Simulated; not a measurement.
A run. Input:

Input:
```yaml
crystal:
  lattice:
    - [-2.5830992679, 2.5830992679, 5.8895966368]
    - [2.5830992679, -2.5830992679, 5.8895966368]
    - [2.5830992679, 2.5830992679, -5.8895966368]
  atoms:
    - { symbol: Bi, position: [0.75, 0.25, 0.5] }
    - { symbol: Bi, position: [0.0, 0.0, 0.0] }
    - { symbol: V, position: [0.25, 0.75, 0.5] }
    - { symbol: V, position: [0.5, 0.5, 0.0] }
    - { symbol: O, position: [0.5772330803, 0.9664387292, 0.8875002626] }
    - { symbol: O, position: [0.7164387292, 0.3289384666, 0.8892056489] }
    - { symbol: O, position: [0.0789384666, 0.6897328177, 0.1124997374] }
    - { symbol: O, position: [0.4397328177, 0.8272330803, 0.1107943511] }
    - { symbol: O, position: [0.1727669197, 0.2835612708, 0.6124997374] }
    - { symbol: O, position: [0.0335612708, 0.9210615334, 0.6107943511] }
    - { symbol: O, position: [0.6710615334, 0.5602671823, 0.3875002626] }
    - { symbol: O, position: [0.3102671823, 0.4227669197, 0.3892056489] }
kpoints:
  mp_grid: { grid: [8, 8, 8] }
basis: { xc_grid: 2 }
hamiltonian:
  xc: pbe
  pseudopotentials: { kind: paw }
scf:
  occupations: { method: gaussian, width: 0.01 }
relax:
  f_tol: 0.002
  max_steps: 60
  cell: { stress_tol: 0.015 }
output: { eigenvalues: true }
```

Output (shortened):

```
Pseudopotential: Bi, paw, valence charge 15
Pseudopotential: V, paw, valence charge 13
Pseudopotential: O, paw, valence charge 6
Functional definition: PBE
Crystal: 12 atoms, lattice volume = 157.191 Å³
Basis set: ecut = 420 eV, 3091 PW (Γ), exchange–correlation on 96×96×96 points (8 copies of the dense FFT grid, shifted against one another)
Bands: 64, of which v1, the nominal top of the filled ones, is band 52 counted from 1 (51 counted from 0)
Symmetry: 8 space group operations
Space group: I41/a (ITA 88), of the structure as read, at distance tolerance 5.4e-5 Å
k-points: 78 of 512
SCF iter   1: F=—  HF=-35161.143065 eV  |F-HF|=—  |Δ(HF+E_count)|=         —  Δρ=2.65e-3  dr2=9.50e-3  ethr=1.77e-3  ⟨swp⟩=6.0  Hψ=17468  notcnv=0  defer=9
preconditioner: auto → Resta (q_TF=auto, 2.547 Å⁻¹)
SCF iter   2: F=—  HF=-35161.149388 eV  |F-HF|=—  |Δ(HF+E_count)|=   6.32e-3  Δρ=2.79e-3  dr2=1.23e-2  ethr=9.13e-6  ⟨swp⟩=3.0  Hψ=11983  notcnv=0  defer=551
SCF iter   3: F=—  HF=-35161.148340 eV  |F-HF|=—  |Δ(HF+E_count)|=   1.05e-3  Δρ=8.02e-4  dr2=4.60e-4  ethr=9.13e-6  ⟨swp⟩=2.0  Hψ=6695  notcnv=0  defer=551
SCF iter   4: F=—  HF=-35161.148878 eV  |F-HF|=—  |Δ(HF+E_count)|=   5.38e-4  Δρ=1.36e-4  dr2=1.69e-5  ethr=4.42e-7  ⟨swp⟩=2.0  Hψ=6968  notcnv=0  defer=551
SCF iter   5: F=—  HF=-35161.148817 eV  |F-HF|=—  |Δ(HF+E_count)|=   6.11e-5  Δρ=4.53e-5  dr2=1.94e-6  ethr=1.63e-8  ⟨swp⟩=2.0  Hψ=7234  notcnv=0  defer=551
SCF iter   6: F=—  HF=-35161.148819 eV  |F-HF|=—  |Δ(HF+E_count)|=   1.80e-6  Δρ=1.37e-5  dr2=2.68e-7  ethr=1.86e-9  ⟨swp⟩=2.4  Hψ=7923  notcnv=0  defer=551
SCF iter   7: F=-35161.148819 eV  HF=-35161.148819 eV  |F-HF|=3.14e-9  |Δ(HF+E_count)|=   1.88e-7  Δρ=4.28e-6  dr2=1.75e-8  ethr=9.62e-11  ⟨swp⟩=9.1  Hψ=21019  notcnv=0
SCF 1 converged in 7 iterations: F = -35161.148819 eV  dr2 = 1.75e-8
relax step   1: F+E_penalty+E_count = -35161.14881906 eV  Δ(F+E_penalty+E_count) = +0.000e0 eV  max|allowed force component| = 1.186e-4 eV/Å  Δτ_max = 0.0000 Å  P = +0.007 GPa  Ω = 157.191 Å³  (7 SCF iters, dr2 threshold 1.00e-7 eV, accepted)
Crystal: 12 atoms, lattice volume = 157.191 Å³
iter 1 solved again at ethr=8.78e-8 eV; its pass at ethr=3.10e-3 eV (dr2=9.13e-5 eV) is discarded
SCF iter   1: F=—  HF=-35161.148896 eV  |F-HF|=—  |Δ(HF+E_count)|=         —  Δρ=4.22e-6  dr2=1.54e-8  ethr=8.78e-8  ⟨swp⟩=4.1  Hψ=33282  notcnv=0
preconditioner: auto → Resta (q_TF=auto, 2.547 Å⁻¹)
SCF iter   2: F=—  HF=-35161.148819 eV  |F-HF|=—  |Δ(HF+E_count)|=   7.72e-5  Δρ=2.66e-6  dr2=1.00e-8  ethr=1.48e-11  ⟨swp⟩=3.4  Hψ=12771  notcnv=0
SCF iter   3: F=—  HF=-35161.148819 eV  |F-HF|=—  |Δ(HF+E_count)|=   2.61e-9  Δρ=2.65e-6  dr2=1.15e-8  ethr=9.65e-12  ⟨swp⟩=2.0  Hψ=6758  notcnv=0
SCF iter   4: F=—  HF=-35161.148819 eV  |F-HF|=—  |Δ(HF+E_count)|=  9.53e-10  Δρ=5.78e-7  dr2=4.35e-10  ethr=9.65e-12  ⟨swp⟩=2.9  Hψ=9154  notcnv=0
SCF iter   5: F=—  HF=-35161.148819 eV  |F-HF|=—  |Δ(HF+E_count)|=  2.18e-10  Δρ=2.60e-7  dr2=1.11e-10  ethr=1.00e-12  ⟨swp⟩=2.0  Hψ=6955  notcnv=0
SCF iter   6: F=—  HF=-35161.148819 eV  |F-HF|=—  |Δ(HF+E_count)|=  4.37e-11  Δρ=9.93e-8  dr2=1.34e-11  ethr=1.00e-12  ⟨swp⟩=1.0  Hψ=4992  notcnv=0
SCF iter   7: F=-35161.148819 eV  HF=-35161.148819 eV  |F-HF|=0.00e0  |Δ(HF+E_count)|=  7.28e-12  Δρ=2.30e-8  dr2=9.48e-13  ethr=1.00e-12  ⟨swp⟩=6.0  Hψ=20825  notcnv=0
SCF 2 converged in 7 iterations: F = -35161.148819 eV  dr2 = 9.48e-13
relax step   2: F+E_penalty+E_count = -35161.14881907 eV  Δ(F+E_penalty+E_count) = -5.930e-9 eV  max|allowed force component| = 1.047e-4 eV/Å  Δτ_max = 0.0000 Å  P = +0.007 GPa  Ω = 157.191 Å³  stress off target by 1.06e-2 GPa  SCF on the basis re-selected at …
basis re-selected at this cell: Δ(F+E_penalty+E_count) = -5.930e-9 eV, ΔP = +0.000 GPa vs the last step
the relaxation is at rest under the 8 symmetry operations that the run kept from its start: a minimum is not shown …
SCF converged after 7 iterations
Free energy (F): -35161.148819 eV
Harris-Foulkes:  -35161.148819 eV  (|F-HF|=0.00e0)
Internal energy: -35161.148819 eV  (E = F + TS)
E sigma→0 (E₀):  -35161.148819 eV
Fermi energy:    9.380546 eV
--- Per-component energies (eV) ---
  E_band       = -717.547917
  E_kinetic    = 2666.925973
  E_local      = -8097.444895  (includes V_loc(G=0)·N_el)
  E_nonlocal   = 1411.385451
  E_hartree    = 2957.751567
  E_xc         = -1154.700056
  E_vxc        = -1372.461938  (∫ρ·V_xc dr)
  E_paw        = -24807.227475  (= ΣΔE_a)
  E_vpaw       = -1241.474511  (= ΣTr[D̂ρ^β])
  E_aug_tail   = 0.018846  (compensation charges beyond the density's cutoff)
  E_ewald      = -8137.858231
  E_smearing   =  0.000000  (= −TS)
  E_closure    =  0.000000  (closes the sum)
  Σ components = -35161.148819   (vs F -35161.148819, Δ=0.00e0)
  [band-id]    e_kinetic+e_local+e_nonlocal+2·e_hartree+e_vxc+e_vpaw+e_augmentation_tail = -717.547940   (vs E_band -717.547917, Δ=-2.31e-5)
--- Forces (eV/Å), atoms counted from 1 ---
  atom   1  Bi     0.00000000     0.00000000     0.00000000
  atom   2  Bi     0.00000000     0.00000000     0.00000000
  atom   3  V      0.00000000     0.00000000     0.00000000
  atom   4  V      0.00000000     0.00000000     0.00000000
  atom   5  O     -0.00005685     0.00000673     0.00010472
  atom   6  O     -0.00000673    -0.00005685     0.00010472
  atom   7  O      0.00005685    -0.00000673     0.00010472
  atom   8  O      0.00000673     0.00005685     0.00010472
  atom   9  O      0.00005685    -0.00000673    -0.00010472
  atom  10  O      0.00000673     0.00005685    -0.00010472
  atom  11  O     -0.00005685     0.00000673    -0.00010472
  atom  12  O     -0.00000673    -0.00005685    -0.00010472
  max |Σ_I F_I| component: 3.47e-18 eV/Å
--- Stress (GPa, compression-positive) ---
        0.004868       0.000000       0.000000
        0.000000       0.004868       0.000000
        0.000000       0.000000       0.010614
  P = ⅓ Tr σ = 0.0068 GPa (0.068 kbar)
--- Band table (eV; the first three rows and the last of 78) ---
  k-point 0: bands = ["-55.8909", "-55.8903", "-29.8208", "-29.8208", "-29.8189", "-29.8189", "-29.8032", "-29.7937", "-13.7711", "-13.7303", "-13.7303", "-13.7239", "-13.7202", "-13.7142", "-13.7096", "-13.7061", "-13.7061", "-13.6840", "-9.5999", "-8.5398", …
  k-point 1: bands = ["-55.8909", "-55.8903", "-29.8208", "-29.8207", "-29.8191", "-29.8190", "-29.8027", "-29.7940", "-13.7717", "-13.7325", "-13.7308", "-13.7294", "-13.7154", "-13.7136", "-13.7090", "-13.7062", "-13.7042", "-13.6825", "-9.5195", "-8.5185", …
  k-point 2: bands = ["-55.8908", "-55.8903", "-29.8208", "-29.8206", "-29.8196", "-29.8193", "-29.8015", "-29.7948", "-13.7738", "-13.7445", "-13.7320", "-13.7264", "-13.7185", "-13.7084", "-13.7063", "-13.7043", "-13.7019", "-13.6799", "-9.2928", "-8.4633", …
  k-point 77: bands = ["-55.8906", "-55.8906", "-29.8224", "-29.8224", "-29.8173", "-29.8173", "-29.7984", "-29.7984", "-13.7617", "-13.7617", "-13.7592", "-13.7592", "-13.7167", "-13.7167", "-13.6849", "-13.6849", "-13.6732", "-13.6732", "-9.1729", …
--- Relaxed structure (1 steps of the walk, 1 accepted, 1 SCFs on fresh bases) ---
  F+E_penalty+E_count = -35161.14881907 eV   max|allowed force component| = 1.047e-4 eV/Å   (the final SCF, on the basis selected at the relaxed cell)
  cell:  # Å, volume = 157.1910 Å³
    - [-2.5830992679, 2.5830992679, 5.8895966368]
    - [2.5830992679, -2.5830992679, 5.8895966368]
    - [2.5830992679, 2.5830992679, -5.8895966368]
  atoms:
    - { symbol: Bi, position: [0.7500000000000001, 0.24999999999999994, 0.5000000000000001] }
    - { symbol: Bi, position: [0.0, 0.0, 0.0] }
    - { symbol: V, position: [0.24999999999999994, 0.7500000000000001, 0.5000000000000001] }
    - { symbol: V, position: [0.5, 0.5, 0.0] }
    - { symbol: O, position: [0.5772330803, 0.9664387292, 0.8875002626000001] }
    - { symbol: O, position: [0.7164387292, 0.3289384666, 0.8892056489] }
    - { symbol: O, position: [0.07893846659999998, 0.6897328177, 0.11249973739999997] }
    - { symbol: O, position: [0.43973281769999994, 0.8272330803000001, 0.1107943511] }
    - { symbol: O, position: [0.17276691970000002, 0.2835612708, 0.6124997374000001] }
    - { symbol: O, position: [0.03356127080000007, 0.9210615334, 0.6107943511] }
    - { symbol: O, position: [0.6710615334, 0.5602671823, 0.3875002626] }
    - { symbol: O, position: [0.31026718230000006, 0.4227669197, 0.38920564890000003] }
```

Cost: around 90 core-seconds (rough) on shared cores.

Space group I4_1/a. Symmetry was held in the PBE relaxation. The run is not spin-polarised. No Hubbard U is applied. Spin–orbit coupling is left out wherever it is not named.

Potentials: the later of the program's two PAW sets.

The program is a plane-wave DFT code.
